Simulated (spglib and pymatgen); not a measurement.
**SnS in Fm-3m**

Space group Fm-3m (No. 225); a = b = c = 5.811 Å, α = β = γ = 90.00°

```csv
atom,site,symmetry,x,y,z
Sn,4b,m-3m,0.5000,0.5000,0.5000
S,4a,m-3m,0.0000,0.0000,0.0000
```

Expand the sites to the full conventional cell.

8 atoms, in fractional coordinates:

```
atom       x       y       z
----  ------  ------  ------
Sn    0.0000  0.0000  0.5000
Sn    0.0000  0.5000  0.0000
Sn    0.5000  0.0000  0.0000
Sn    0.5000  0.5000  0.5000
S     0.0000  0.0000  0.0000
S     0.0000  0.5000  0.5000
S     0.5000  0.0000  0.5000
S     0.5000  0.5000  0.0000
```

The structure is the DFT-relaxed one (GGA, GGA+U or r2SCAN) of Materials Project entry mp-1876. Analysis: spglib and pymatgen, 0.01 Å.
